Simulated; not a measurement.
**Is this HfTaN₃ stable against decomposition?**

Theory: DFT PBE, scalar-relativistic, plane waves, PAW. All cells share a 420 eV cutoff and Γ-centred k meshes spaced about 0.3 Å⁻¹ or finer (0.25 for metals, 2π included). No spin polarisation.

Formation energies are uncorrected and refer to the elements' standard structures at the same level (N₂ as a molecule).

All energies are static (0 K, no zero-point motion). These runs have no spin–orbit coupling, which can matter for Hf and Ta.

The competitors are the elements and 15 reference phases of this chemical system (from databases or known types, among them Hf2N, Hf3N2, Hf3N4, Hf3Ta, Hf4N3, HfN, HfTa, HfTaN2), relaxed at the same level; other known phases may be missing.

The candidate was reached from: RbSnF3 type (P1), changed on relaxing.

Space group Amm2 (No. 38). a = 3.431 Å, b = 4.073 Å, c = 10.252 Å, α = 90.00°, β = 90.00°, γ = 90.00°
```
atom  site  symmetry       x       y       z
  Hf    2a       mm2  0.0000  0.5000  0.1427
  Ta    2b       mm2  0.5000  0.5000  0.4619
   N    2a       mm2  0.0000  0.0000  0.0690
   N    2b       mm2  0.5000  0.5000  0.2756
   N    2b       mm2  0.5000  0.5000  0.0014
```

Question: Is it stable, and against what?

Answer: Too close to call. Its formation energy is -1.287 eV/atom. The lowest competing mixture at this composition is this:

| phase | space group | source | share of atoms | ΔE_f (eV/atom) |
| --- | --- | --- | --- | --- |
| Hf3N4 | Pnma (No. 62) | Materials Project | 0.4667 | -1.581 |
| Ta3N5 | Cmcm (No. 63) | COD | 0.5333 | -1.039 |

The mixture lies at -1.292 eV/atom, and the candidate lies level with it within the noise. The candidate matches no cell in the subsets of the Crystallography Open Database and the Materials Project at hand.
